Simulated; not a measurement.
**Data sheet: NbIr (DFT)**

NbIr:
```
NbIr
1.0
    4.55810     0.00000     0.00000
    0.00000     2.81814     0.00000
    0.00000     0.00000     4.87155
Ir Nb
2 2
Direct
  0.25000   0.00000   0.81363
  0.75000   0.00000   0.18637
  0.25000   0.50000   0.30787
  0.75000   0.50000   0.69213
```

Space group Pmma (No. 51); conventional cell a = 4.558 Å, b = 2.818 Å, c = 4.872 Å, α = 90.00°, β = 90.00°, γ = 90.00°.

Method: PBEsol (plane waves, PAW). Structure relaxed to zero pressure with the same functional. Other levels are named where they apply.

**Cell and energy**

- Volume per atom: 15.64 Å³
- Density: 15.13 g/cm³
- Formation energy from the elements (no fitted shifts): -0.50 eV/atom

**Electronic structure**

Electronic character: metallic (no gap)
Density of states at the Fermi level: 0.91 states/eV per atom (mean over ±0.08 eV)

**Mechanics**

- Bulk modulus (Birch–Murnaghan fit): 273 GPa
- Pressure derivative B′: 4.5

The start of the workflow was typed in or built on a structure type; the Crystallography Open Database copy checked does not list it. COD files the formula under space group No. 123, so this cell is another polymorph or a model. Its standing as an ambient phase is unchecked. The PBEsol relaxation kept the symmetry of its start; its stability against distortions is not shown here. No spin polarisation was allowed. Axis ratios of metals converge slowly with the k-mesh, so a and c are less sure than the volume. The references are the lowest solids computed at this level, not always the standard phases. Spin–orbit coupling is left out wherever it is not named.

Potentials: the earlier of the program's two PAW sets. The files were generated under PBE; for other functionals the program regenerates the frozen cores, and for LDA and PBEsol the local potential too.
